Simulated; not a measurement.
CsSnI₃ in its yellow, non-perovskite phase (space group Pnma, No. 62; Pearson symbol oP20) under volume change, LDA in a plane-wave PAW code, shape and atoms relaxed at each volume.

| V (Å³/atom) | E − E(relaxed) (meV/atom) | P (GPa) | gap on the k-mesh (eV) |
|---|---|---|---|
| 36.475 | 23.1 | 2.26 | 1.66 |
| 37.678 | [?] | [?] | [?] |
| 38.880 | 2.2 | 0.62 | 1.84 |
| 40.083 | 0.0 | 0.00 | 1.86 |
| 41.285 | 2.0 | -0.50 | 1.88 |
| 42.488 | [?] | [?] | [?] |
| 43.690 | 15.1 | -1.18 | 1.93 |

Question: Some entries are withheld; supply them.

Answer: 
- 37.678, E − E(relaxed) (meV/atom): 9.6
- 37.678, P (GPa): 1.37
- 37.678, gap on the k-mesh (eV): 1.81
- 42.488, E − E(relaxed) (meV/atom): 7.2
- 42.488, P (GPa): -0.89
- 42.488, gap on the k-mesh (eV): 1.91

Question: What does a third-order Birch–Murnaghan fit give for V₀, B₀ and B′?

Answer: V₀ = 40.09 Å³/atom, B₀ = 18.1 GPa, B′ = 6.1.

The cell was relaxed with LDA under the symmetry of its start. Spin–orbit coupling is left out wherever it is not named.

Potentials: the later of the program's two PAW sets.
